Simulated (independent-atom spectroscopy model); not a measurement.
# X-ray reflectivity of BaTiO₃ / Ag / Pt / PbS / Al₂O₃

Model calculation of the specular X-ray reflectivity by Parratt recursion with Névot-Croce roughness and Henke factors; no beam divergence or background; θ is the grazing angle of incidence, not 2θ. Photon energy 8047.8 eV; layers from the top.

```
 layer  density (g/cm³)  thickness (nm)  roughness of its top (nm)
BaTiO₃             5.78            2.51                       0.84
    Ag             9.18            23.2                       0.38
    Pt            20.09            39.6                       0.17
   PbS             7.57            3.33                       0.98
 Al₂O₃             3.95       substrate                       0.34
```

(θ (°), log₁₀ R): (0.060, -0.01), (0.070, -0.02), (0.080, -0.02), (0.090, -0.02), (0.100, -0.02), (0.110, -0.03), (0.120, -0.03), (0.130, -0.03), (0.140, -0.04), (0.150, -0.04), (0.160, -0.04), (0.170, -0.05), (0.180, -0.05), (0.190, -0.05), (0.200, -0.06), (0.210, -0.06), (0.220, -0.06), (0.230, -0.07), (0.240, -0.07), (0.250, -0.08), (0.260, -0.08), (0.270, -0.09), (0.280, -0.09), (0.290, -0.10), (0.300, -0.10), (0.310, -0.11), (0.320, -0.12), (0.330, -0.13), (0.340, -0.14), (0.350, -0.16), (0.360, -0.17), (0.370, -0.19), (0.380, -0.22), (0.390, -0.26), (0.400, -0.32), (0.410, -0.41), (0.420, -0.58), (0.430, -0.86), (0.440, -1.03), (0.450, -0.81), (0.460, -0.66), (0.470, -0.65), (0.480, -0.75), (0.490, -0.98), (0.500, -1.42), (0.510, -1.83), (0.520, -1.34), (0.530, -0.99), (0.540, -0.83), (0.550, -0.80)

The reflectivity stays below one half from 0.4° on. Away from its ends the grid shows 2 minima deeper than 0.02 in log₁₀ R, and log₁₀ R is -0.8 at 0.55°.
